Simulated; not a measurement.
**Stability checks on a candidate for Ti₃Te₂Se₂**

It was relaxed at this level from a Materials Project cell.

Theory: DFT PBE, scalar-relativistic, plane waves, PAW. Cutoff 420 eV, Γ-centred 10×10×6 mesh (7-atom cell), Gaussian smearing of 0.10 eV, collinear spin.

```
Ti Te Se
1.0
     6.89433   -1.85381    0.00000
     6.89433    1.85381    0.00000
    -3.13132    0.00000    6.07041
Ti Te Se
3 2 2
Direct
  0.74764 0.74764 0.81175
  0.25236 0.25236 0.18825
  0.00000 0.00000 0.00000
  0.63368 0.63368 0.31765
  0.36632 0.36632 0.68235
  0.88665 0.88665 0.21499
  0.11335 0.11335 0.78501
```

Energies over the elements count from the elements' standard structures at the same level, with no fitted energy shifts.

Task: These tests were run: energy against the elements; random kick, then relaxation without symmetry; phonons at Γ. What do they show?

Result:

```json
{"test": "energy against the elements", "result": "−0.96 eV/atom"}
{"test": "random kick, then relaxation without symmetry", "result": "returns"}
{"test": "phonons at Γ", "result": "lowest optical mode 86 cm⁻¹"}
```

It fails none of these tests. Competing phases weren't compared here. Phonons away from Γ weren't computed.

Spin–orbit coupling, which can matter for Te, is left out. The reference forms of Se and Te are held partly by dispersion forces, which this level lacks. The kick test ran on a coarse mesh. The run for the phonons used a 10×10×6 k mesh and Fermi–Dirac smearing of 0.15 eV.

Wall time of the runs, where recorded: PBE single point (7 atoms), 28 s; PBE cell relaxation (7 atoms), 5.4 min; PBE phonon run, 8.2 min. They ran on 4 threads of Intel Xeon 6975P-C (Granite Rapids). Launch command: `dft run input.yaml --threads 4 --pin off --max-ram 8192MiB --backend cpu --events-out ev --progress --plain --runs-dir out`. This isn't a like-for-like benchmark. The hosts were shared with other jobs. The program was a development build.
